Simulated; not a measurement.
**Formation energy of PaF2 in the fluorite structure**

Computed with an electronic-structure code (plane waves, PAW, 420 eV cutoff): PBE, scalar-relativistic, collinear spin, Γ-centred 10×10×10 mesh, 0.05 eV Gaussian smearing. The datasets are the program's generated set soft_2.

The structure was built from a prototype; whether the compound forms in it isn't claimed.

It takes space group Fm-3m (No. 225, cubic). The conventional cell has a = 5.788 Å, b = 5.788 Å, c = 5.788 Å, α = 90.00°, β = 90.00°, γ = 90.00°. Around Pa (site symmetry m-3m) lie 8 F at 2.51 Å. F (site symmetry -43m) has 4 Pa at 2.51 Å as nearest neighbours. (Shells end 15 % past the nearest neighbour.)

The elements were computed in their standard states (gases as isolated molecules) with the same datasets, cutoff and functional (metals past bismuth relaxed, though not below 94.5 % of their measured volumes, the rest of the way estimated from pressure and bulk modulus). The compound's run is ferromagnetic, with site spin moments Pa 1.04 μB. Total energies depend on the potentials used, so only differences within one code and one set of settings carry meaning.

Energy of the relaxed cell (3 atoms, smearing extrapolated to zero): -15266.381 eV. Elements, in eV/atom: Pa -13647.811, F -805.594.

Task: What is the formation energy?

Result: [-15266.381 − (1 × -13647.811 + 2 × -805.594)] / 3 = -2.46 eV/atom, or -237 kJ per mole of atoms.

The value is for 0 K, without zero-point energy and without any correction for the binding of gas molecules. Uncorrected semilocal values for oxides, chalcogenides and halides often miss by tenths of an eV an atom. A negative value shows stability against the elements alone, not against other compounds or structures.

Semilocal functionals without a Hubbard U often give a metal, as here, for f-electron compounds that are insulators. The moments change along the equation of state, so B0 holds a magnetic softening and is less sure. For elements this heavy, spin–orbit coupling would shift levels and gaps; it isn't included here. The run wasn't fully tested for a lower electronic state. Site moments are of spin, integrated over atomic spheres.

Run times: 8 of the runs behind this (inputs of 3 atoms) needed 9 to 34 s of wall time each (median 9.7 s), on 2 threads of Arm Neoverse N1. Launch command: `dft run input.yaml --threads 2 --pin off --max-ram 3072MiB --backend cpu --events-out ev --progress --plain --runs-dir out`. The hosts were shared, so the times are rough. The program was a development build.
